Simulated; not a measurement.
An elastic tensor (GPa, Voigt order, standard axes) from DFT-PBEsol with PAW potentials:

```
2.4  1.9  1.9  0.0  0.0  0.0
1.9  2.4  1.9  0.0  0.0  0.0
1.9  1.9  2.4  0.0  0.0  0.0
0.0  0.0  0.0  1.6  0.0  0.0
0.0  0.0  0.0  0.0  1.6  0.0
0.0  0.0  0.0  0.0  0.0  1.6
```

Task: Pick the material that matches.
A. Al, fcc (Cu type)
B. Cs, fcc (Cu type)
C. Ce, fcc (Cu type)
D. Rh, fcc (Cu type)

Result: B, Cs, fcc (Cu type)

Space group Fm-3m (fcc (Cu type)). The first step of the workflow began from a Materials Project structure, measured or hypothetical; the Crystallography Open Database files this formula in space group No. 225, but the cells were not matched. It is not the phase usual at ambient conditions (space group No. 229). The cell was relaxed with PBEsol under the symmetry of its start; its stability against distortions is not shown here. As this level gives no gap, shear constants depend on the k-mesh and smearing (Fermi–Dirac, 0.1 eV here). Scalar-relativistic: spin–orbit coupling is off unless named, which matters more the heavier the elements.

Potentials: the earlier of the program's two PAW sets. The files were generated under PBE; for other functionals the program regenerates the frozen cores, and for LDA and PBEsol the local potential too.
